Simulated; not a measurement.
The relaxed structure here is a generated cell of SiW: the first start was made by a random draw of sites in a space group, and the end was not matched to a known phase here, so it may be hypothetical.

A relaxed structure of SiW. Computed with r2SCAN (plane waves to 500 eV, PAW, scalar-relativistic).

```cif
data_Si2W2
_chemical_formula_sum 'Si2 W2'
_space_group_name_H-M_alt 'P 1'
_space_group_IT_number 1
_cell_length_a 3.12781
_cell_length_b 3.12781
_cell_length_c 6.98141
_cell_angle_alpha 90.000
_cell_angle_beta 90.000
_cell_angle_gamma 120.000
loop_
_space_group_symop_operation_xyz
  'x, y, z'
loop_
_atom_site_label
_atom_site_type_symbol
_atom_site_fract_x
_atom_site_fract_y
_atom_site_fract_z
_atom_site_occupancy
Si1 Si 0.33333 0.66667 0.25000 1
Si2 Si 0.66667 0.33333 0.75000 1
W1 W 0.00000 0.00000 0.00000 1
W2 W 0.00000 0.00000 0.50000 1
```

Problem. Find the space group and the Wyckoff positions (tolerance 0.01 Å).

Solution. Space group P6₃/mmc (No. 194); a = b = 3.128 Å, c = 6.981 Å, α = β = 90.00°, γ = 120.00°

| atom | site | symmetry | x | y | z |
|---|---|---|---|---|---|
| Si | 2c | -6m2 | 0.3333 | 0.6667 | 0.2500 |
| W | 2a | -3m. | 0.0000 | 0.0000 | 0.0000 |

This is the NiAs type.

Problem. Give the shortest distances between elements (the closest pairs, up to four, under 3.6 Å).

Solution. Si–W 2.51 Å; Si–Si 3.13 Å; W–W 3.13 Å.

Volume per atom: 14.79 Å³
Density: 11.90 g/cm³
Band gap: no gap (metallic)
Density of states at the Fermi level: about 0.41 states/eV/atom (0.05 eV Fermi–Dirac broadening, 17×17×7 k-mesh)

No spin polarisation in the result.

The run could not lose the symmetry of its start: the end is stationary, and may be a saddle point rather than a minimum.
